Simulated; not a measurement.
**Question.** Monolayer BC$_{2}$ (buckled pentagonal (penta-graphene)-type, P-42_1m in the vacuum cell, 6 atoms) is relaxed with DFT-r²SCAN+D4 with PAW potentials. What in-plane lattice and thickness result?

**Answer.** a = 3.724 Å; 1.58 Å between the outermost nuclei.

Electronic character: metallic. Work function: 6.41 eV.

The layer was typed in or built on a layer type; whether it exists free-standing was not checked. Symmetry was held in the r²SCAN+D4 relaxation; whether a distortion lowers the energy is not shown.

Potentials: the later of the program's two PAW sets.
